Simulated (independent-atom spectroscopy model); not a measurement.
Calculated: angle-resolved photoelectron peak ratio of a uniform film on a substrate, with effective attenuation lengths from TPP-2M inelastic mean free paths (nominal band gaps) corrected for elastic scattering by the single-scattering albedo, Dirac-Hartree-Slater cross sections, magic-angle geometry in the dipole approximation. Angles are from the surface normal. Film InSb (5.58 g/cm³) on Si (2.33 g/cm³), photon energy 5414.7 eV, peaks Sb 2p3/2 (film) and Si 1s (substrate).

Attenuation lengths: 2.48 nm for the film peak in the film, 6.10 nm for the substrate peak in the film and 6.42 nm in the substrate.

Problem. The model is R = R∞·[1 − exp(−d/(L_f cos θ))]/exp(−d/(L_s cos θ)), with L_f and L_s the lengths of the film and substrate peaks in the film, and R∞ = 0.7876 the ratio of the two bulk signals. How thick is the film?

```tsv
emission angle (°)	film/substrate ratio
0	0.576
10	0.584
20	0.612
30	0.663
40	0.748
45	0.809
50	0.890
55	0.999
```

Solution. d = 1.9 nm. At normal emission 1 − exp(−d/L_f) = 0.535 and exp(−d/L_s) = 0.732, which gives R ≈ 0.576.
